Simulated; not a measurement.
Co3Si in space group P6_3/mmc (No. 194; Co on 6h, Si on 2c), r²SCAN (plane waves, PAW), all energies at zero smearing, with the estimated change up to a 700 eV cutoff added, with one set of potentials and settings (totals compare only within such a set). Cell of 8 atoms (6 Co, 2 Si): -32068.082 eV.

```csv
element,reference phase,E (eV/atom)
Co,"Fm-3m, 1 atoms in the cell, spin-polarised",-5131.5584
Si,"Fd-3m, 2 atoms in the cell",-639.0667
```

Formation energy per atom, worked out: (-32068.082 − 6×(-5131.5584) − 2×(-639.0667))/8 = -0.075 eV/atom (-7 kJ per mol of atoms), at 0 K, without zero-point energy or fitted corrections.

The first step of the workflow began from a Materials Project structure, measured or hypothetical; the Crystallography Open Database copy checked does not list it. Its standing as an ambient phase is unchecked. The cell was relaxed with r²SCAN under the symmetry of its start; whether a distortion lowers the energy is not shown. No spin polarisation was allowed. The references are the lowest solids computed at this level, not always the standard phases.

Potentials: the later of the program's two PAW sets.
